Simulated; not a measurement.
KNbO3 (cubic perovskite)

```yaml
crystal:
  lattice:
    - [8.05279, 0.00000, 0.00000]
    - [4.02640, 4.02640, 0.00000]
    - [0.00000, 0.00000, 4.02640]
  atoms:
    - { symbol: K, position: [0.00000, 0.00000, 0.00000] }
    - { symbol: K, position: [0.50000, 0.00000, 0.00000] }
    - { symbol: Nb, position: [0.00000, 0.50000, 0.50000] }
    - { symbol: Nb, position: [0.50000, 0.50000, 0.50000] }
    - { symbol: O, position: [0.75000, 0.50000, 0.50000] }
    - { symbol: O, position: [0.25000, 0.50000, 0.50000] }
    - { symbol: O, position: [0.00000, 0.50000, 0.00000] }
    - { symbol: O, position: [0.50000, 0.50000, 0.00000] }
    - { symbol: O, position: [0.25000, 0.00000, 0.50000] }
    - { symbol: O, position: [0.75000, 0.00000, 0.50000] }
```

A phonon eigenvector at M = (0.5, 0.5, 0.0) is frozen into this cell: atom i moves by Q times the vector below, so Q is the largest atomic displacement, in Å. The cell is held. It is one choice among 2 degenerate patterns. (q is in reciprocal vectors of the primitive cell; the cell shown is doubled to hold the pattern.)

```json
[
 {"atom": "K1", "x": "0.000", "y": "-1.000", "z": "0.000"},
 {"atom": "K2", "x": "0.000", "y": "1.000", "z": "0.000"},
 {"atom": "Nb3", "x": "-0.224", "y": "0.000", "z": "0.000"},
 {"atom": "Nb4", "x": "0.224", "y": "0.000", "z": "0.000"},
 {"atom": "O7", "x": "-0.250", "y": "0.000", "z": "0.000"},
 {"atom": "O8", "x": "0.250", "y": "0.000", "z": "0.000"}
]
```

Atoms not listed stay in place.

Calculation: PBE (plane waves to 420 eV, PAW, scalar-relativistic). k mesh 8×8×8 (Γ-centred), Fermi-Dirac smearing 0.05 eV. KNbO3 is run without spin polarisation. KNbO3 was relaxed with its symmetry unable to fall. This is a high-temperature form of KNbO3.

| Q (Å) | −dE/dQ from forces (eV/Å) |
|---|---|
| -0.280 | 2.247 |
| -0.233 | 1.838 |
| -0.187 | 1.448 |
| -0.140 | 1.073 |
| -0.093 | 0.709 |
| -0.047 | 0.353 |
| 0.000 | 0.000 |
| 0.047 | -0.353 |
| 0.093 | -0.709 |
| 0.140 | -1.073 |
| 0.187 | -1.448 |
| 0.233 | -1.838 |
| 0.280 | -2.247 |

Q: What harmonic wavenumber does the curvature at Q = 0 give?

A: 151 cm⁻¹. E″ = 7.54 eV/Å², M = Σ mᵢ|uᵢ|² = 89.6 u, ν̃ = 521.5·√(|E″|/M).

(For displaced atoms, the force is minus the slope of the energy, and its curvature is a force constant, which sets phonon frequencies.)
